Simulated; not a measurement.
InI:
```
CELL_PARAMETERS angstrom
      2.34200    -6.12956     0.00000
      2.34200     6.12956     0.00000
      0.00000     0.00000     4.59169
ATOMIC_POSITIONS crystal
  In 0.40347 0.59653 0.75000
  In 0.59653 0.40347 0.25000
  I  0.14537 0.85463 0.75000
  I  0.85463 0.14537 0.25000
```

Relaxed with LDA.

**Question.** Map the electron localisation function on the plane through (0.403, 0.597, 0.750) spanned by u = [0, 0, 1] and v = [1, -1, 0] in lattice vectors, from LDA in a plane-wave PAW code.

**Answer.** x is the fraction of u, y of v (the angle between them is 90°; rows are the nearest grid lines); atoms in the plane: In at (0.00, 0.00), In at (0.50, 0.19), I at (0.00, 0.74), I at (0.50, 0.45).
```
|   :==--:.    .:--==:   |
|::-==--:.      .:--==-::|
|=----::.        .::----=|
|==--:..          ..:--==|
|@@@@@@#+:      :+#@@@@@@|
|--+#%@@@*-.  .-*@@@%#+--|
|@:-*%@@@#-.  .-#@@@%*-:@|
|=+#%%@@%+:    :+%@@%%#+=|
|@@@@@%+-.      .-+%@@@@@|
|==-:.   ..::::..   .:-==|
|      .-+*%%%%*+-.      |
|   .=#@@@@%%%%@@@@#=.   |
|  .=%@@%%+-::-+%%@@%=.  |
|  :+%@@%%*-::-*%%@@%+:  |
|  .-#@@@%%#**#%%@@@#-.  |
|    .-+#%@@@@@@%#+-.    |
|      ..::::::::..      |
|    .:--==----==--:.    |
|   .:--==:    :==--:.   |
|   .:--=-.    .-=--:.   |
|=---:-============-:---=|
|======----====----======|
|::-==---:......:---==-::|
|   :==--:.    .:--==:   |
```
Scale: ten equal steps from 0.000 (start of ' ') to 0.732 (end of '@'), in the order ' .:-=+*#%@'; x runs from 0.000 to 1.00, y from 0.000 (bottom) to 1.00 (top).

The density is the valence pseudo-density with augmentation charge, so density and ELF within about 1 Å of a nucleus are not all-electron values.

Space group Cmcm. The first step of the workflow began from a Materials Project structure, measured or hypothetical; the Crystallography Open Database files this formula in space group No. 63, but the cells were not matched. Its standing as an ambient phase is unchecked. Symmetry was held in the LDA relaxation; whether a distortion lowers the energy is not shown. A crystal of weakly bound layers computed without a dispersion correction: the cell and the soft elastic constants depend strongly on that. Scalar-relativistic: spin–orbit coupling is off unless named, which matters more the heavier the elements.

Potentials: the later of the program's two PAW sets.
